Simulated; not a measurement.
Crystals of one structure type (fluorite) and one family of elements, relaxed and computed with PBEsol in a plane-wave PAW code.

```tsv
crystal	V (Å³/atom)	B₀ by P(V) fit (GPa)
CaF2	13.27	86.4
SrF2	15.91	72.9
BaF2	19.27	?
SrCl2	27.47	38.1
```

Q: Fit a straight line to ln B₀ against ln V and predict the withheld value.

A: Least squares on the 3 shown rows: ln B₀ = -1.14 × ln V + (7.422), with a scatter of 2 %. For BaF2 this gives 57.4. The run itself gave 61.7, outside the scatter. That doesn't make BaF2 an odd case: the scatter of three points about a line with two free parameters says little about the error of a prediction, and the one chloride, far out in volume, sets much of the slope used here for a fluoride.

All cells were relaxed under the symmetry of their starts (and spin orders); stability against distortions was not tested throughout. Scalar-relativistic: spin–orbit coupling is off unless named, which matters more the heavier the elements.

Potentials: the later of the program's two PAW sets.
